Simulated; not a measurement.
Lu vacancy in LuHCl, calculated

All numbers are calculated (r2SCAN, no spin polarisation, no spin-orbit coupling; PAW set soft_2, 500 eV, k-mesh 4×4×4), not measured.

The relaxed host crystal (no gap at this level of theory):

```
CELL_PARAMETERS angstrom
1.81314 1.04681 9.23622
-1.81314 1.04681 9.23622
0.00000 -2.09363 9.23622
ATOMIC_POSITIONS crystal
Cl 0.60757 0.60757 0.60757
Cl 0.39243 0.39243 0.39243
H 0.19596 0.19596 0.19596
H 0.80404 0.80404 0.80404
Lu 0.11961 0.11961 0.11961
Lu 0.88039 0.88039 0.88039
```

Supercell of 24 atoms, rows of the matrix [[0,-2,2],[-2,0,2],[-1,-1,1]] times the cell vectors; Lu vacancy at (0.120, 0.120, 0.120) in fractions of the cell above. Atoms are relaxed at the host's cell, from a start shaken by 0.05 Å near the defect. The cell loses 1 of its 8 Lu, so this is a heavily defective crystal.

Distances from the empty Lu site (Å), by shell of the perfect crystal:

| shell | perfect crystal | relaxed, charge 0 |
| --- | --- | --- |
| 4 H | 2.14 (2.12 to 2.15) | 2.36 (2.16 to 2.44) |
| 3 Cl | 2.68 | 2.71 |

| charge | gap of the cell on the mesh (eV) |
| --- | --- |
| 0 | 0.00 |


Relaxed cell at charge 0:

```
LuHCl V_Lu charge 0
1.0
     3.6263   -6.2809    0.0000
    -3.6263   -6.2809    0.0000
     0.0000   -4.1873   -9.2362
Cl H Lu
8 8 7
Direct
  0.1048 0.1052 0.1839
  0.6074 0.1088 0.1751
  0.1084 0.6078 0.1751
  0.6074 0.6078 0.1751
  0.8904 0.8908 0.8270
  0.3895 0.8977 0.8221
  0.8973 0.3898 0.8221
  0.3895 0.3898 0.8221
  0.6971 0.6974 0.4071
  0.1931 0.6930 0.4196
  0.6926 0.1934 0.4196
  0.1931 0.1934 0.4196
  0.3065 0.3068 0.5789
  0.8282 0.2654 0.5768
  0.2650 0.8286 0.5768
  0.8282 0.8286 0.5768
  0.1188 0.6090 0.6521
  0.6086 0.1191 0.6521
  0.1188 0.1191 0.6521
  0.3807 0.3811 0.3562
  0.8747 0.3899 0.3592
  0.3896 0.8751 0.3592
  0.8747 0.8751 0.3592
```

Caveats: small supercell, so energies and levels can be off by tenths of an eV; one random start near the defect, so other minima are possible.

Wall time of the runs, where recorded: r2SCAN single point (24 atoms), 10 s; r2SCAN cell relaxation (6 atoms), 34 s; r2SCAN relaxation (23 atoms), 4 min. They ran on 8 threads of Intel Xeon 6975P-C (Granite Rapids). Launch command: `dft run input.yaml --threads 8 --pin off --max-ram 14336MiB --backend cpu --events-out ev --progress --plain --runs-dir out`. Each time covers all that its run computed. The machines were shared with other jobs. The program was a development build.
